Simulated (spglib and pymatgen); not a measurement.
Simulated powder pattern, Cu Kα, λ = 1.54184 Å (kinematic, ideal powder, no thermal factors, no anomalous dispersion; the 14 strongest lines at most, above 1 %, up to 2θ = 90°):

| 2θ (°) | I/Imax (%) |
|---|---|
| 15.75 | 11 |
| 24.79 | 29 |
| 30.40 | 9.5 |
| 31.45 | 100 |
| 31.80 | 43 |
| 38.61 | 9.1 |
| 38.92 | 18 |
| 46.43 | 11 |
| 48.05 | 17 |
| 48.62 | 12 |
| 51.10 | 35 |
| 52.11 | 11 |
| 58.77 | 14 |
| 89.69 | 9.7 |

Problem. Which structure gives this pattern?
A) GeSe, Pnma (No. 62), a = 11.2560 Å, b = 3.7872 Å, c = 4.6644 Å, α = β = γ = 90.00°
B) ZnSe, F-43m (No. 216), a = b = c = 5.6649 Å, α = β = γ = 90.00°
C) MgSe, Fm-3m (No. 225), a = b = c = 5.4675 Å, α = β = γ = 90.00°
D) PbSe, Fm-3m (No. 225), a = b = c = 6.1817 Å, α = β = γ = 90.00°

Solution. A, GeSe, Pnma (No. 62), a = 11.2560 Å, b = 3.7872 Å, c = 4.6644 Å, α = β = γ = 90.00°

Other candidates: PbSe, DFT-relaxed, Materials Project mp-2201; MgSe, DFT-relaxed, Materials Project mp-10760; ZnSe, DFT-relaxed, Materials Project mp-1190.

The structure is the DFT-relaxed one (GGA, GGA+U or r2SCAN) of Materials Project entry mp-700. By spglib and pymatgen, symprec 0.01 Å.
